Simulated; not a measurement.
A starting guess for Eu:

```yaml
crystal:
  lattice:
    - [-2.30500, 2.30500, 2.30500]
    - [2.30500, -2.30500, 2.30500]
    - [2.30500, 2.30500, -2.30500]
  atoms:
    - { symbol: Eu, position: [0.00000, 0.00000, 0.00000], spin: 7.0 }
```

Q: What pressure does the unnamed program at the PBEsol level (PAW) find here?

A: -2.6 GPa.

Q: Cell and atoms are relaxed under the start's symmetry. What changes?

A: The volume shrinks by 22.5 % and the energy changes by -108 meV/atom; space group Im-3m. Structure at the end of this first relaxation, on a coarse k-mesh:
```yaml
crystal:
  lattice:
    - [-2.11713, 2.11713, 2.11713]
    - [2.11713, -2.11713, 2.11713]
    - [2.11713, 2.11713, -2.11713]
  atoms:
    - { symbol: Eu, position: [0.00000, 0.00000, 0.00000] }
```

Symmetry was held in the PBEsol relaxation. The runs shown start from the moments given; the last run of the workflow is ferromagnetic, chosen from 3 collinear starts compared on coarse meshes (ties went to the first, and starts can fall back to one state), not a proven ground state. Textbook magnetic order: helical. Caveat: open 4f shells can settle in a state that is not the lowest. No Hubbard U is applied. Scalar-relativistic: spin–orbit coupling is off unless named, which matters more the heavier the elements.

Potentials: the later of the program's two PAW sets.
